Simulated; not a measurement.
AcTe in the NiAs-type structure

Level of theory: DFT, PBE, scalar-relativistic, no spin polarisation; plane waves to 600 eV with PAW datasets, 3×3×3 k-mesh, Gaussian smearing of 0.05 eV. The datasets are the program's generated set soft_2.

```xyz
16
Lattice="9.1105 0.0000 0.0000 -4.5552 7.8899 0.0000 0.0000 0.0000 8.5199" Properties=species:S:1:pos:R:3 pbc="T T T"
Ac    0.0000    0.0000    0.0000
Ac    0.0000    0.0000    4.2600
Te    0.0000    2.6300    2.1300
Te    2.2776    1.3150    6.3899
Ac   -2.2776    3.9450    0.0000
Ac   -2.2776    3.9450    4.2600
Te   -2.2776    6.5749    2.1300
Te    0.0000    5.2599    6.3899
Ac    4.5552    0.0000    0.0000
Ac    4.5552    0.0000    4.2600
Te    4.5552    2.6300    2.1300
Te    6.8329    1.3150    6.3899
Ac    2.2776    3.9450    0.0000
Ac    2.2776    3.9450    4.2600
Te    2.2776    6.5749    2.1300
Te    4.5552    5.2599    6.3899
```

The start was a prototype's sites filled with these elements, not a measured cell.

The cell above (space group P6_3/mmc at a tolerance of 0.05 Å) comes from a relaxation within its symmetry on a finer mesh. All atoms were then moved at random (spread 0.10 Å) and the cell was relaxed without symmetry at fixed volume.

**Question.** Does the structure survive?

**Answer.** It returns: the energy ends within 0.1 meV/atom of the undisturbed cell and space group P6_3/mmc is found again (tolerance 0.05 Å). The test covers only distortions that fit this cell.

For elements this heavy, spin–orbit coupling would shift levels and gaps; it isn't included here. The k-mesh is coarse, so small energy differences aren't converged.

Wall times with 16 atoms in the input, where recorded: PBE single point, 33 s; PBE fixed-volume relaxation, 21 min. They ran on 2 threads of Intel Xeon 6975P-C (Granite Rapids). Launch command: `dft run input.yaml --threads 2 --pin off --max-ram 3072MiB --backend cpu --events-out ev --progress --plain --runs-dir out`. This isn't a like-for-like benchmark. The hosts were shared, so the times are rough. The program was a development build.
